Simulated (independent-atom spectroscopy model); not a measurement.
**Ru: electron backscattering and penetration**

Material: Ru, density 12.41 g/cm³ (nominal value). Monte Carlo simulation with 6000 electron tracks, free-atom Dirac elastic cross sections and the Joy-Luo stopping power; no straggling, secondaries or channelling.

Beam tilt 30° from the normal.

```csv
beam (keV),backscatter coefficient,mean exit energy / beam energy,depth holding 99 % of tracks (nm),median deposition depth (nm),radius holding 90 % of exits (nm)
7,0.42,0.74,140,39,76
30,0.44,0.75,1400,420,810
50,0.43,0.74,3300,950,1900
```

Run: 2.1 s of CPU time on 1 thread of Intel(R) Xeon(R) Processor @ 2.60GHz (shared host), peak memory 0.87 GiB.
